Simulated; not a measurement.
Here is the system:

TiNCl:
Space group Pmmn, origin choice 1 (No. 59); a = 3.256 Å, b = 3.919 Å, c = 7.898 Å, α = β = γ = 90.00°

```csv
atom,site,symmetry,x,y,z
Ti,2b,mm2,0.5000,0.0000,0.0979
N,2a,mm2,0.0000,0.0000,0.9533
Cl,2a,mm2,0.0000,0.0000,0.3296
```

This is the r²SCAN+D4-relaxed structure.

Question: All from the unnamed program at the r²SCAN+D4 level (PAW), unless another level is named. Give the Bader charges.

Answer: Ti +2.10, N -1.48, Cl -0.62 e.

The workflow started from a Materials Project entry (that database holds measured and hypothetical structures alike); the Crystallography Open Database files this formula in space group No. 59, but the cells were not matched. Its standing as an ambient phase is unchecked. The r²SCAN+D4 relaxation kept the symmetry of its start; its stability against distortions is not shown here. The run is not spin-polarised.

Potentials: the later of the program's two PAW sets.
